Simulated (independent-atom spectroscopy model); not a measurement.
Model calculation of the refractive index n = 1 − δ + i β from Henke atomic scattering factors, independent atoms; the tables cover 30 eV to 30 keV.

The intended calculation: K₂NaErCl₆, density 2.625 g/cm³, photon energy 676.8 eV.

Q: This was typed. What does the program do?

```yaml
formula: K2NaErCl6
density: 2.625   # g/cm3
photon_energy: 100000   # eV
```

A: It refuses the input: photon energy outside the tables. The typed 100000 eV is above 30 keV. The sound input gives δ = 8.984e-04 and β = 2.775e-04.
